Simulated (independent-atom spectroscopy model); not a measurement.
Model calculation of the refractive index n = 1 − δ + i β from Henke atomic scattering factors, independent atoms; the tables cover 30 eV to 30 keV.

The intended calculation: Ba₆EuCl₂F₁₂, density 5.077 g/cm³, photon energy 2984.3 eV.

**Question.** This was typed. What does the program do?

```yaml
formula: Ba6EuCl2F12
density: 5.077   # g/cm3
photon_energy: 2.9843   # eV
```

**Answer.** It refuses the input: photon energy outside the tables. The energy was typed in keV where eV is read. The sound input gives δ = 9.383e-05 and β = 1.497e-05.
